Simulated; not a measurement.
Here is the system:

Hf3N4:
```
CELL_PARAMETERS angstrom
     -3.35401     3.35401     3.35401
      3.35401    -3.35401     3.35401
      3.35401     3.35401    -3.35401
ATOMIC_POSITIONS crystal
  Hf 0.25000 0.62500 0.37500
  Hf 0.75000 0.87500 0.12500
  Hf 0.37500 0.25000 0.62500
  Hf 0.12500 0.75000 0.87500
  Hf 0.62500 0.37500 0.25000
  Hf 0.87500 0.12500 0.75000
  N  0.12968 0.12968 0.12968
  N  0.50000 0.00000 0.37032
  N  0.00000 0.37032 0.50000
  N  0.37032 0.50000 0.00000
  N  0.62968 0.62968 0.62968
  N  0.50000 0.00000 0.87032
  N  0.87032 0.50000 0.00000
  N  0.00000 0.87032 0.50000
```

This is the r²SCAN-relaxed structure.

**Question.** All from r²SCAN in a plane-wave PAW code, unless another level is named. Predict the HSE06 gap on the r²SCAN cell.

**Answer.** 1.95 eV.

**Question.** And the hole effective mass with spin–orbit coupling, band 1 of 2 at the edge?

**Answer.** 1.5 along [100], 0.94 along [110], 0.80 along [111] (mₑ).

**Question.** Predict the electron effective mass, band 2 of 2 at the edge.

**Answer.** 0.33 along [100], 0.36 along [110], 0.39 along [111] (mₑ).

**Question.** And the weight of the conduction-edge state by species (Voronoi cells)?

**Answer.** Hf 65 %, N 35 %.

Space group I-43d. Symmetry was held in the r²SCAN relaxation. The run is not spin-polarised. Spin–orbit coupling is left out wherever it is not named.

Potentials: the later of the program's two PAW sets.
